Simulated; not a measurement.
**SrTl: single run**

Launch command:

```bash
dft run input.yaml --threads 1 --pin off --max-ram 2560MiB --backend cpu --events-out ev --progress --plain --runs-dir out
```

Input:

```yaml
crystal:
  lattice:
    - [0.0, 3.181203, 3.181203]
    - [3.181203, 0.0, 3.181203]
    - [3.181203, 3.181203, 0.0]
  atoms:
    - { symbol: Sr, position: [0.0, 0.0, 0.0] }
    - { symbol: Tl, position: [0.5, 0.5, 0.5] }
  symmetry: { tolerance: 0.0003 }
kpoints:
  mp_grid: { grid: [5, 5, 5], shift: [0, 0, 0] }
magnetization:
  spin_polarized: false
scf:
  occupations: { method: fermi_dirac }
  eigensolver: { kind: davidson }
  initial_density: { chi_scale: 0.3 }
hamiltonian:
  pseudopotentials: { kind: paw }
  xc: r2scan
basis:
  ecutwfc: 500
output:
  forces: true
  stress: true
  eigenvalues: true
```

Origin of the cell: a known structure type with other elements, at an estimated volume, so it need not be a known compound.

The smearing width isn't typed, so it takes its default of 0.1 eV.

Output (shortened):

```
Pseudopotentials: kind: paw
Pseudopotential: Sr, paw, valence charge 10, recommended cutoff 500 eV (meta_gga), Sr.paw
Pseudopotential: Tl, paw, valence charge 13, recommended cutoff 500 eV (meta_gga), Tl.paw
Functional definition: r2SCAN
  exchange = r2scan_x(k0 = k0, k1 = k1, a1 = a1)
  correlation = r2scan_c
Crystal: 2 atoms, lattice volume = 64.388 Å³
Basis set: ecut = 500 eV, 1639 PW (Γ), exchange–correlation on 144×144×144 points (64 copies of the dense FFT grid, shifted against one another)
Bands: 16, of which v1, the nominal top of the filled ones, is band 12 counted from 1 (11 counted from 0)
Symmetry: 48 space group operations
Space group: Fm-3m (ITA 225), of the structure as read, at distance tolerance 1.2e-3 Å
[… 8 lines left out …]
Initial density: superposition of atomic densities (chi_scale 0.3, normalization cell, long waves kept (reshape's long-wave potential 0.00 eV rms))
Functional: x = r2scan, c = r2scan; τ floored in thin density (d = 2e-4 eV/Å³)
SCF iter   1: F=—  HF=-15016.091454 eV  Δρ=6.52e-2  dr2=5.72e0  dr2_τ=1.54e-1
SCF iter   2: F=—  HF=-15013.887192 eV  Δρ=1.98e-2  dr2=1.75e-1  dr2_τ=1.62e-1  defer=1
SCF iter   3: F=—  HF=-15013.840510 eV  Δρ=6.85e-3  dr2=1.21e-2  dr2_τ=1.78e-3  defer=2
SCF iter   4: F=—  HF=-15013.846435 eV  Δρ=1.35e-3  dr2=4.99e-4  dr2_τ=1.58e-4  defer=2
SCF iter   5: F=—  HF=-15013.847224 eV  Δρ=1.59e-4  dr2=1.63e-5  dr2_τ=4.95e-6  defer=1
SCF iter   6: F=—  HF=-15013.847241 eV  Δρ=1.98e-5  dr2=1.49e-7  dr2_τ=7.26e-8  defer=1
SCF iter   7: F=-15013.847241 eV  HF=-15013.847241 eV  Δρ=3.22e-6  dr2=7.32e-9  dr2_τ=1.21e-9  defer=1
the search or the solves at the SCF's close seem to have found levels that the self-consistency loop had missed (the run counts 2). By its estimate they hold under 1e-12 electrons; where the […]
SCF 1 converged in 7 iterations: F = -15013.847241 eV  dr2 = 7.32e-9
SCF converged after 7 iterations
Free energy (F): -15013.847241 eV
Harris-Foulkes:  -15013.847241 eV  (|F-HF|=6.98e-9)
Internal energy: -15013.781224 eV  (E = F + TS)
E sigma→0 (E₀):  -15013.814233 eV
Entropy (-TS):   -0.066016 eV (-33.008 meV/atom)
Fermi energy:    9.219273 eV
--- Per-component energies (eV) ---
  E_band       = -114.790694
  E_kinetic    = 583.234807
  E_local      = -1638.374035  (includes V_loc(G=0)·N_el)
  E_nonlocal   = 518.457590
  E_hartree    = 528.712924
  E_xc         = -382.947294
  E_vxc        = -336.020433  (∫ρ·V_xc dr)
  E_paw        = -12907.478672  (= ΣΔE_a)
  E_vpaw       = -321.319210  (= ΣTr[D̂ρ^β])
  E_aug_tail   = 0.000016  (compensation charges beyond the density's cutoff)
  E_vtau       = 21.803483  (kinetic-family band-sum trace: ∫τ·v_τ [+ j·A + Jᵃ·Aᵃ] dr)
  E_ewald      = -1716.280285
  E_core_change = 0.893724  (= ΣΔE_core)
  E_smearing   = -0.066016  (= −TS)
  Σ components = -15013.847241   (vs F -15013.847241, Δ=0.00e0)
--- Forces (eV/Å), atoms counted from 1 ---
  atom   1  Sr    -0.000000     0.000000     0.000000
  atom   2  Tl     0.000000    -0.000000    -0.000000
  max |Σ_I F_I| component: 0.0 eV/Å
--- Stress (GPa, compression-positive) ---
        7.680908       0.000000      -0.000000
       -0.000000       7.680908       0.000000
        0.000000       0.000000       7.680908
  P = ⅓ Tr σ = 7.6809 GPa (76.809 kbar)
```

Caveats: no moments, though an odd count or open d shells may carry them; no spin-orbit coupling, though heavy elements are present; the k mesh is coarse if the cell is a metal.

Time: 3.5 s on 1 thread of Arm Neoverse V2, on a shared host, peak memory 0.47 GiB, from the program's own first density.
